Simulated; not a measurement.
**Bi2Se3: field gradients at two levels of theory**

Cell: a structure deposited in the COD, its atoms then relaxed with PBE in this cell.

```yaml
crystal:
  lattice:
    - [1.96496, 1.13447, 9.14266]
    - [-1.96496, 1.13447, 9.14266]
    - [0.00000, -2.26894, 9.14266]
  atoms:
    - { symbol: Bi, position: [0.59732, 0.59732, 0.59732] }
    - { symbol: Bi, position: [0.40268, 0.40268, 0.40268] }
    - { symbol: Se, position: [0.79544, 0.79544, 0.79544] }
    - { symbol: Se, position: [0.20456, 0.20456, 0.20456] }
    - { symbol: Se, position: [0.00000, 0.00000, 0.00000] }
```

Atom numbers follow the list; atoms alike are taken as one site, whose name carries the number of the first.

First run. Computed with an electronic-structure code: DFT, PBE, plane waves and PAW, scalar-relativistic, 420 eV cutoff, Γ-centred 14×14×14 k-points, Fermi–Dirac smearing 0.05 eV.

| site | atom | V_zz (10²¹ V/m²) | η |
| --- | --- | --- | --- |
| Bi | 1 | 2.53 | 0.00 |
| Se3 | 3 | 4.21 | 0.00 |
| Se5 | 5 | 9.43 | 0.00 |

Second run. The same atoms and settings, except that the functional is LDA.

Task: What does the second run give?

Result: 

| site | atom | V_zz | η | change of V_zz |
| --- | --- | --- | --- | --- |
| Bi | 1 | 2.70 | 0.00 | +0.17 |
| Se3 | 3 | 4.24 | 0.00 | +0.03 |
| Se5 | 5 | 9.39 | 0.00 | -0.04 |

The largest change of V_zz is on Bi, from 2.53 to 2.70. In per cent, |V_zz| changes by +7 on Bi, 0 to +1 on Se (all sites that start above 2). The first run finds no gap above 0.1 eV, the second does.

Spin–orbit coupling is left out, which by the program's warning shifts gradients at and beside heavy atoms such as Bi by some per cent, and by up to a factor of two.
For the first run: At this cell the PBE pressure is 12 GPa, so with PBE the cell would grow if it were relaxed. The entry's cell may itself be off. With no gap above 0.1 eV, as in a metal, the gradients can converge slowly in k. Semilocal functionals make gaps too small and can close them, so the real compound need not be a metal.
For the second run: At this cell the LDA pressure is 7 GPa, so with LDA the cell would grow if it were relaxed. With a gap of 0.11 eV under a smearing of 0.05 eV the band edges are partly filled, so small gradients can hang on the smearing and the k-mesh.

Cost: of two timed runs behind this (inputs of 5 atoms), the shorter took 60 s of wall time and the longer 3.6 min, on one thread of Intel Xeon 6975P-C (Granite Rapids). Launch command: `dft run input.yaml --threads 1 --pin off --max-ram 3072MiB --backend cpu --events-out ev --progress --plain --runs-dir out`. The hosts were shared, and the program was a development build.
